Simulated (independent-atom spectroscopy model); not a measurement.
## Simulated characterisation of Sc₃In

Density 4.481 g/cm³ (from a cell in the Crystallography Open Database); formula mass 250 g/mol; mass fractions Sc 54.0 %, In 46.0 %.

**X-ray fluorescence.** Calculated with the Sherman equation for a thick sample under monochromatic light: primary fluorescence only, ideal detector. Only a fixed set of main lines is modelled (Kα, Kβ; from Sc Lℓ, Lη, Lα, Lβ1-4,6,15, Lγ1-3; from Gd Mα and Mβ, which are rough), and Siegbahn partners within 80 eV are merged at their weighted mean. Lines under 1 keV or 0.3 % are left out.

Conditions: 22.163 keV photons, incidence 60°, take-off 40° from the surface.

| energy (keV) | assignment | relative intensity | depth (μm) |
| --- | --- | --- | --- |
| 2.905 | In Lℓ | 1.0 | 3.0 |
| 3.112 | In Lη | 0.37 | 3.6 |
| 3.286 | In Lα1,2 | 37.1 | 4.2 |
| 3.487 | In Lβ1 | 16.9 | 4.8 |
| 3.559 | In Lβ3,4 | 11.0 | 5.1 |
| 3.608 | In Lβ6 | 0.35 | 5.3 |
| 3.714 | In Lβ2,15 | 5.5 | 5.7 |
| 3.922 | In Lγ1 | 1.1 | 2.8 |
| 4.089 | Sc Kα1,2 | 100.0 | 2.3 |
| 4.160 | In Lγ2,3 | 1.0 | 2.4 |
| 4.460 | Sc Kβ1,3 | 14.1 | 2.6 |

The depth is the 1/e sampling depth of each line in this geometry.

**Electron-excited X-ray lines.** Simulated for a thin foil from relativistic binary-encounter-Bethe cross sections with tabulated yields, Coster-Kronig feeding and branching; no absorption or detector response. Only a fixed set of main lines is modelled (Kα, Kβ; from Sc Lℓ, Lη, Lα, Lβ1-4,6,15, Lγ1-3; from Gd Mα and Mβ, which are rough), and Siegbahn partners within 80 eV are merged at their weighted mean. Lines under 0.5 % are left out.

Conditions: 200 keV beam, spectrum up to 10 keV.

Peaks as energy (keV) (assignment, relative intensity): 0.348 (Sc Lℓ, 9.6), 0.353 (Sc Lη, 4.7), 0.396 (Sc Lα1,2, 10.5), 0.400 (Sc Lβ1, 5.3), 0.468 (Sc Lβ3,4, 2.9), 2.905 (In Lℓ, 1.2), 3.286 (In Lα1,2, 33.2), 3.487 (In Lβ1, 13.0), 3.559 (In Lβ3,4, 3.4), 3.714 (In Lβ2,15, 3.7), 3.922 (In Lγ1, 1.5), 4.089 (Sc Kα1,2, 100.0), 4.160 (In Lγ2,3, 0.65), 4.460 (Sc Kβ1,3, 12.8).

**Core-loss edges.** Calculated core-loss signals from Born partial cross sections, each subshell integrated from its own tabulated edge; fine structure, white lines and giant resonances are missing. Listed are K, p, d and f edges from 35 to 3200 eV; where a pair is split by more than 0.35 of the window only the lower edge is given, and overlap of windows is ignored.

Conditions: 100 keV beam, collection semi-angle 50 mrad, window 100 eV.

```
edge (eV)  assignment  relative intensity  cross section (b)
       74     In N2,3               100.0              69600
      399     Sc L2,3                72.0              16700
      444     In M4,5                29.4              20500
      665       In M3                 2.7               1910
```

**Photoelectron survey.** Simulated survey. Each area is atoms × Dirac-Hartree-Slater cross section × dipole angular factor (unpolarised light) × TPP-2M mean free path, with flat transmission and tabulated elemental binding energies, so there are no chemical shifts. The TPP-2M gap parameter is set to 0, which shortens the paths if the solid is an insulator. Listed are full shells bound by more than 14 eV, with kinetic energy above 150 eV and area above 1 % of the strongest (a doublet is listed only if both partners pass the cuts on binding and kinetic energy, and then whole if its stronger partner passes 1 %); Auger lines and the 2s levels of N, O and F are left out, and shallow levels are bands in real solids.

Conditions: photon energy 1486.7 eV, 90° between source and analyser.

Peaks as binding energy (eV) (assignment, relative intensity): 16.9 (In 4d5/2, 13.4), 17.7 (In 4d3/2, 9.4), 28.3 (Sc 3p, 19.4), 51.1 (Sc 3s, 13.7), 73.5 (In 4p, 25.6), 122.9 (In 4s, 8.0), 398.7 (Sc 2p3/2, 100.0), 403.6 (Sc 2p1/2, 51.3), 443.9 (In 3d5/2, 99.2), 451.4 (In 3d3/2, 68.3), 498.0 (Sc 2s, 73.9), 665.3 (In 3p3/2, 61.1), 703.2 (In 3p1/2, 28.9), 827.2 (In 3s, 20.0).
